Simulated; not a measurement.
WS2:
```cif
data_S6W3
_chemical_formula_sum 'W3 S6'
_space_group_name_H-M_alt 'R3m :H'
_space_group_IT_number 160
_space_group_name_Hall 'R 3 -2"'
_cell_length_a 3.18770
_cell_length_b 3.18770
_cell_length_c 22.47313
_cell_angle_alpha 90.000
_cell_angle_beta 90.000
_cell_angle_gamma 120.000
loop_
_atom_site_label
_atom_site_type_symbol
_atom_site_symmetry_multiplicity
_atom_site_Wyckoff_symbol
_atom_site_fract_x
_atom_site_fract_y
_atom_site_fract_z
_atom_site_occupancy
W1 W 3 a 0.00000 0.00000 0.99999 1
S1 S 3 a 0.00000 0.00000 0.73656 1
S2 S 3 a 0.00000 0.00000 0.59675 1
```
(The calculation used a cell of 3 atoms; values per cell refer to that cell.)

Relaxed with PBE.

Question: Which orbitals make up the states near the band edges in PBE (plane waves, PAW)?

Answer: Top 1 eV of the valence band: W 5d 67 %, S 3p 28 %. Bottom 1 eV of the conduction band: W 5d 61 %, S 3p 32 %. Projections are on Löwdin-orthogonalised atomic valence shells; empty p or d shells of many metals are not among them.

Question: Tabulate the density of states.

Answer: States/eV per cell of 3 atoms, in 0.25 eV bins, energy from the valence-band maximum.

```csv
E (eV),total,S 3p,W 5d,W 6s
-7.85,0.00,0.00,0.00,0.00
-7.60,0.00,0.00,0.00,0.00
-7.35,0.00,0.00,0.00,0.00
-7.10,0.00,0.00,0.00,0.00
-6.85,0.00,0.00,0.00,0.00
-6.60,0.41,0.26,0.07,0.05
-6.35,1.35,0.81,0.30,0.12
-6.10,1.72,1.02,0.43,0.14
-5.85,2.70,1.56,0.86,0.16
-5.60,3.01,1.75,1.01,0.12
-5.35,1.45,0.98,0.40,0.00
-5.10,1.05,0.73,0.27,0.00
-4.85,1.36,0.89,0.32,0.05
-4.60,4.14,2.42,1.05,0.20
-4.35,3.30,1.98,0.88,0.11
-4.10,0.85,0.50,0.29,0.02
-3.85,1.37,0.89,0.38,0.01
-3.60,4.78,3.10,1.53,0.01
-3.35,2.56,1.66,0.80,0.01
-3.10,1.58,0.96,0.57,0.01
-2.85,1.57,0.90,0.61,0.01
-2.60,2.05,1.25,0.72,0.01
-2.35,4.02,2.79,1.02,0.01
-2.10,3.26,2.46,0.63,0.01
-1.85,2.57,2.10,0.35,0.01
-1.60,2.37,2.09,0.20,0.00
-1.35,0.91,0.57,0.29,0.01
-1.10,2.67,0.77,1.74,0.04
-0.85,2.29,0.68,1.49,0.02
-0.60,1.47,0.39,1.01,0.01
-0.35,0.98,0.26,0.68,0.01
-0.10,0.19,0.06,0.12,0.00
0.15,0.00,0.00,0.00,0.00
0.40,0.00,0.00,0.00,0.00
0.65,0.00,0.00,0.00,0.00
0.90,0.00,0.00,0.00,0.00
1.15,0.00,0.00,0.00,0.00
1.40,0.00,0.00,0.00,0.00
1.65,0.09,0.01,0.06,0.01
1.90,1.63,0.55,0.93,0.04
2.15,2.96,1.00,1.75,0.05
2.40,4.08,1.32,2.55,0.04
2.65,4.63,1.49,2.84,0.04
2.90,2.97,0.72,1.96,0.08
3.15,3.50,0.94,2.16,0.06
3.40,2.42,0.83,1.28,0.02
3.65,2.11,0.75,1.09,0.01
3.90,1.48,0.57,0.68,0.00
4.15,0.77,0.37,0.36,0.00
4.40,2.94,1.31,1.36,0.00
4.65,1.21,0.46,0.58,0.00
4.90,0.84,0.26,0.39,0.05
5.15,0.89,0.19,0.27,0.19
5.40,0.60,0.07,0.03,0.25
5.65,0.64,0.08,0.03,0.26
5.90,0.78,0.11,0.03,0.29
6.15,1.05,0.15,0.04,0.36
6.40,1.27,0.18,0.05,0.42
```

A made-up cell: these elements were put on the sites of a structure type; the Crystallography Open Database files this formula in space group No. 160, but the cells were not matched. It is not the phase usual at ambient conditions (space group No. 194). The PBE relaxation kept the symmetry of its start; its stability against distortions is not shown here. The run is not spin-polarised. The volume moved by 21 % from the start of the relaxation. A crystal of weakly bound layers computed without a dispersion correction: the cell and the soft elastic constants depend strongly on that. Scalar-relativistic: spin–orbit coupling is off unless named, which matters more the heavier the elements.

Potentials: the later of the program's two PAW sets.
